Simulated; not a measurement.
## Data sheet: ZnS (DFT)

ZnS:
Space group Fm-3m (No. 225); a = b = c = 5.062 Å, α = β = γ = 90.00°

```
atom  site  symmetry       x       y       z
----  ----  --------  ------  ------  ------
S       4a      m-3m  0.0000  0.0000  0.0000
Zn      4b      m-3m  0.5000  0.5000  0.5000
```
(The calculation used a cell of 2 atoms; values per cell refer to that cell.)

Space group Fm-3m (No. 225), rock salt; conventional cell a = 5.0622 Å, b = 5.0622 Å, c = 5.0622 Å, α = 90.00°, β = 90.00°, γ = 90.00°.

Method: DFT-r²SCAN with PAW potentials. The cell and atoms are relaxed at this level. Other levels are named where they apply.

**Cell and energy**

Volume per atom: 16.22 Å³
Density: 4.99 g/cm³
Formation energy from the elements (no fitted shifts): -0.67 eV/atom

**Electronic structure**

- Band gap = 0.13 eV (indirect)
- Valence-band maximum = on the K–Γ line, 50 % of the way from K
- Conduction-band minimum = at X (3 equivalent valleys)
- Smallest direct gap on the standard path = 2.78 eV
- Electron effective mass = 0.16, 0.16, 0.46 mₑ (principal values)
- Hole effective mass = 0.23, 0.72, 5.0 mₑ (principal values)

**Mechanics**

* **Bulk modulus (Birch–Murnaghan fit)**: 97.9 GPa
* **Pressure derivative B′**: 4.4
* **Elastic constants (relaxed ions, GPa)**: C11 = 155, C12 = 69.4, C44 = 63.9
* **Mechanical stability**: stable (all eigenvalues of C positive)
* **Hill bulk and shear moduli**: 97.9 and 54.4 GPa
* **Young's modulus**: 138 GPa
* **Poisson's ratio**: 0.27
* **Debye temperature from the elastic constants**: 432 K

This is a known high-pressure phase of the composition, computed here at zero pressure and temperature. Symmetry was held in the r²SCAN relaxation; its stability against distortions is not shown here. The references are the lowest solids computed at this level, not always the standard phases.

Potentials: the later of the program's two PAW sets.
